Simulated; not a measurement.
An input:

Input:
```yaml
crystal:
  lattice:
    - [0.0, 1.9587082147, 1.9587082147]
    - [1.9587082147, 0.0, 1.9587082147]
    - [1.9587082147, 1.9587082147, 0.0]
  atoms:
    - { symbol: Pt, position: [0.0, 0.0, 0.0] }
kpoints:
  mp_grid: { grid: [18, 18, 18] }
basis: { xc_grid: 2 }
hamiltonian:
  xc: pbesol
  pseudopotentials: { paw: { folder: ./paw }, kind: paw }
scf:
  occupations: { method: gaussian, width: 0.1 }
relax:
  f_tol: 0.01
  max_steps: 60
  cell: { stress_tol: 0.015 }
output: { eigenvalues: true }
```

Question: How many symmetry operations and irreducible k-points will the run report?

Answer: 48 operations, 195 of 5832 k-points.

Question: With a cutoff of 420 eV, how many plane waves at Γ?

Answer: 283.

It took roughly 9 core-seconds on shared server cores.

Space group Fm-3m (fcc (Cu type)). The cell was relaxed with PBEsol under the symmetry of its start. The run is not spin-polarised. Spin–orbit coupling is left out wherever it is not named.

Potentials: the earlier of the program's two PAW sets. The files were generated under PBE; for other functionals the program regenerates the frozen cores, and for LDA and PBEsol the local potential too.

The program is a plane-wave DFT code.
